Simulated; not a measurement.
SiRu (CsCl type), relaxed with LDA (plane waves, PAW): a = 2.8932 Å, b = 2.8932 Å, c = 2.8932 Å, α = 90.00°, β = 90.00°, γ = 90.00°.

```
Property              Value
--------------------  -----
ΔH_f (eV/atom)        -0.71
B₀ by P(V) fit (GPa)    288
```

Q: The same phase is relaxed and computed with PBEsol in the same code. What are the cell and these values now?

A: a = 2.910 Å, b = 2.910 Å, c = 2.910 Å, α = 90.00°, β = 90.00°, γ = 90.00°.

- ΔH_f (eV/atom): -0.72
- B₀ by P(V) fit (GPa): 277

Standing as an ambient phase not checked: SiRu, CsCl type. All cells were relaxed under the symmetry of their starts (and spin orders); stability against distortions was not tested throughout. Rows with no word on spin ran without spin polarisation. Scalar-relativistic: spin–orbit coupling is off unless named, which matters more the heavier the elements.

Potentials: the earlier of the program's two PAW sets. The files were generated under PBE; for other functionals the program regenerates the frozen cores, and for LDA and PBEsol the local potential too.

The program is a plane-wave DFT code.

Formation energies count from the lowest solids of the elements computed at the same level, not from gases.
